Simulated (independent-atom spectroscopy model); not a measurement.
Calculated: angle-resolved photoelectron peak ratio of a uniform film on a substrate, with effective attenuation lengths from TPP-2M inelastic mean free paths (nominal band gaps) corrected for elastic scattering by the single-scattering albedo, Dirac-Hartree-Slater cross sections, magic-angle geometry in the dipole approximation. Angles are from the surface normal. Film Be (1.77 g/cm³) on SiC (3.21 g/cm³), photon energy 1486.7 eV, peaks Be 1s (film) and C 1s (substrate).

Attenuation lengths: 3.09 nm for the film peak in the film, 2.76 nm for the substrate peak in the film and 2.32 nm in the substrate.

Task: The model is R = R∞·[1 − exp(−d/(L_f cos θ))]/exp(−d/(L_s cos θ)), with L_f and L_s the lengths of the film and substrate peaks in the film, and R∞ = 0.6377 the ratio of the two bulk signals. How thick is the film?

```tsv
emission angle (°)	film/substrate ratio
0	3.41
10	3.53
20	3.94
30	4.80
40	6.62
45	8.29
50	11.1
55	16.1
```

Result: d = 5.2 nm. At normal emission 1 − exp(−d/L_f) = 0.815 and exp(−d/L_s) = 0.152, which gives R ≈ 3.41.
